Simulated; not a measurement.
SiRu:
```cif
data_Ru4Si4
_chemical_formula_sum 'Si4 Ru4'
_space_group_name_H-M_alt 'P 1'
_space_group_IT_number 1
_cell_length_a 4.66383
_cell_length_b 4.66383
_cell_length_c 4.66383
_cell_angle_alpha 90.000
_cell_angle_beta 90.000
_cell_angle_gamma 90.000
loop_
_space_group_symop_operation_xyz
  'x, y, z'
loop_
_atom_site_label
_atom_site_type_symbol
_atom_site_fract_x
_atom_site_fract_y
_atom_site_fract_z
_atom_site_occupancy
Si1 Si 0.16196 0.33804 0.66196 1
Si2 Si 0.33804 0.66196 0.16196 1
Si3 Si 0.66196 0.16196 0.33804 1
Si4 Si 0.83804 0.83804 0.83804 1
Ru1 Ru 0.86927 0.63073 0.36927 1
Ru2 Ru 0.63073 0.36927 0.86927 1
Ru3 Ru 0.36927 0.86927 0.63073 1
Ru4 Ru 0.13073 0.13073 0.13073 1
```

Relaxed with LDA.

Q: Decompose the optical modes at the zone centre into irreducible representations, and say which are infrared and Raman allowed.

A: Point group 23: Γ_opt = 2A + 2E + 5T. Infrared: T. Raman: A, E, T.

Q: Assign frequencies (DFPT, plane-wave PAW LDA; without the LO–TO term).

A: A 164, E 170, T 197, T 263, T 309, E 310, T 328, A 409, T 451 cm⁻¹.

Space group P2_13. The cell was relaxed with LDA under the symmetry of its start; phonons on a q-mesh show no instability. The run is not spin-polarised.

Potentials: the later of the program's two PAW sets.
